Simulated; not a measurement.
Ge₃N₄:
```cif
data_Ge6N8
_chemical_formula_sum 'Ge6 N8'
_space_group_name_H-M_alt 'P63/m'
_space_group_IT_number 176
_space_group_name_Hall '-P 6c'
_cell_length_a 8.04336
_cell_length_b 8.04336
_cell_length_c 3.08024
_cell_angle_alpha 90.000
_cell_angle_beta 90.000
_cell_angle_gamma 120.000
loop_
_atom_site_label
_atom_site_type_symbol
_atom_site_symmetry_multiplicity
_atom_site_Wyckoff_symbol
_atom_site_fract_x
_atom_site_fract_y
_atom_site_fract_z
_atom_site_occupancy
Ge1 Ge 6 h 0.23500 0.40629 0.25000 1
N1 N 2 c 0.33333 0.66667 0.25000 1
N2 N 6 h 0.33060 0.02775 0.25000 1
```

Relaxed at zero pressure with r²SCAN (plane waves, PAW).

Question: The volume is lowered by 6 % and shape and atoms relax at that volume. What pressure results, and how do the axes share the change?

Answer: 13.9 GPa; a -2.2 %, b -2.2 %, c -1.8 %; the energy rises by 31 meV/atom.

Question: The gap sampled on the k-mesh is 2.67 eV before. And after?

Answer: 3.35 eV.

Question: Give the new structure.

Answer: 
Space group P6₃/m (No. 176); a = 7.8694 Å, b = 7.8694 Å, c = 3.0248 Å, α = 90.00°, β = 90.00°, γ = 120.00°

```csv
atom,site,symmetry,x,y,z
Ge,6h,m..,0.2409,0.4066,0.2500
N,2c,-6..,0.3333,0.6667,0.2500
N,6h,m..,0.3291,0.0224,0.2500
```

The phase is kept; no other phase was compared at this pressure.

Space group P6_3/m. The r²SCAN relaxation kept the symmetry of its start; phonons on a q-mesh show no instability. Scalar-relativistic: spin–orbit coupling is off unless named, which matters more the heavier the elements.

Potentials: the later of the program's two PAW sets.
